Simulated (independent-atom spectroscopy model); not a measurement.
**X-ray reflectivity of Fe / Al₂O₃**

Simulated: specular X-ray reflectivity by Parratt recursion with Névot-Croce roughness and Henke factors; no beam divergence or background; θ is the grazing angle of incidence, not 2θ. Photon energy 6930.3 eV; layers from the top.

```
layer  density (g/cm³)  thickness (nm)  roughness of its top (nm)
   Fe             7.08            42.5                        0.7
Al₂O₃             3.95       substrate                       0.58
```

```
θ (°)  log₁₀ R
 0.08     0.00
 0.11    -0.01
 0.14    -0.01
 0.17    -0.01
  0.2    -0.01
 0.23    -0.01
 0.26    -0.02
 0.29    -0.02
 0.32    -0.03
 0.35    -0.03
 0.38    -0.06
 0.41    -0.27
 0.44    -0.56
 0.47    -1.35
  0.5    -1.00
 0.53    -1.53
 0.56    -1.56
 0.59    -1.47
 0.62    -2.05
 0.65    -1.94
 0.68    -1.81
 0.71    -2.28
 0.74    -2.42
 0.77    -2.12
  0.8    -2.36
 0.83    -2.88
 0.86    -2.51
 0.89    -2.48
 0.92    -2.94
 0.95    -3.06
 0.98    -2.72
 1.01    -2.87
 1.04    -3.42
 1.07    -3.19
  1.1    -2.99
 1.13    -3.26
 1.16    -3.76
 1.19    -3.36
 1.22    -3.26
 1.25    -3.65
```

The reflectivity stays below one half from 0.44° on. Away from its ends the grid shows 8 minima deeper than 0.02 in log₁₀ R, and log₁₀ R is -3.7 at 1.25°.
